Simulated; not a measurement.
NbN in space group P-6m2 (No. 187; Nb on 1f, N on 1c), DFT-PBE with PAW potentials, all energies at zero smearing, with the estimated change up to a 700 eV cutoff added, with one set of potentials and settings (totals compare only within such a set). Cell of 2 atoms (1 Nb, 1 N): -4938.569 eV.

```csv
element,reference phase,E (eV/atom)
Nb,"Im-3m, 1 atoms in the cell",-4552.2836
N,"Pa-3, 8 atoms in the cell",-384.0325
```

Formation energy per atom, worked out: (-4938.569 − 1×(-4552.2836) − 1×(-384.0325))/2 = -1.126 eV/atom (-109 kJ per mol of atoms), at 0 K, without zero-point energy or fitted corrections.

The first step of the workflow began from a Materials Project structure, measured or hypothetical; the Crystallography Open Database files this formula in space group No. 187, but the cells were not matched. It is not the phase usual at ambient conditions (space group No. 225). Symmetry was held in the PBE relaxation; its stability against distortions is not shown here. No spin polarisation was allowed. The references are the lowest solids computed at this level, not always the standard phases (solids in place of the gases).

Potentials: the later of the program's two PAW sets.
